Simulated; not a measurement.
LuTh

Computed with an electronic-structure code (plane waves, PAW, 420 eV cutoff): PBEsol, scalar-relativistic, no spin polarisation, Γ-centred 10×10×10 mesh, 0.05 eV Gaussian smearing. The datasets are the program's generated set soft_2.

```cif
data_structure
_symmetry_space_group_name_H-M 'P 1'
_symmetry_Int_Tables_number 1
_cell_length_a 5.8930
_cell_length_b 5.8930
_cell_length_c 5.8930
_cell_angle_alpha 34.250
_cell_angle_beta 34.250
_cell_angle_gamma 34.250
_cell_volume 57.80
loop_
_atom_site_label
_atom_site_type_symbol
_atom_site_fract_x
_atom_site_fract_y
_atom_site_fract_z
_atom_site_occupancy
Lu1 Lu 0.00000 0.00000 0.00000 1
Th1 Th 0.50000 0.50000 0.50000 1
```

The chain of runs began from a structure of the Materials Project database, expanded in volume; all values here are this work's own. Such entries can be computed or ordered models and not known phases.

The cell is relaxed to zero pressure at this level.

```
Space group                                           : R-3m (No. 166)
Volume                                                : 28.90 Å³/atom
Band gap                                              : zero (metallic)
Density of states at the Fermi level                  : 1.5 states/(eV·atom)
f electrons (orthogonalised atomic orbitals)          : Lu 13.99; Th 0.49
Formation energy from the elements (0 K, uncorrected) : 0.05 eV/atom (unstable against the elements)
```

With 37 valence electrons in the calculation's cell and no magnetic order, the bands, two electrons each, can't all be full or empty: band theory demands a metal. (Only strong correlation, outside this picture, could make a Mott insulator of it.)

Scalar-relativistic only: spin–orbit splittings of the heavy atoms' levels are missing.

Timing: the PBEsol single point behind this (2 atoms in its input) took 19 s on 4 threads (processor not recorded). Launch command: `dft run input.yaml --threads 4 --pin off --max-ram 4096MiB --backend cpu --events-out ev --progress --plain --runs-dir out`. The program was a development build.
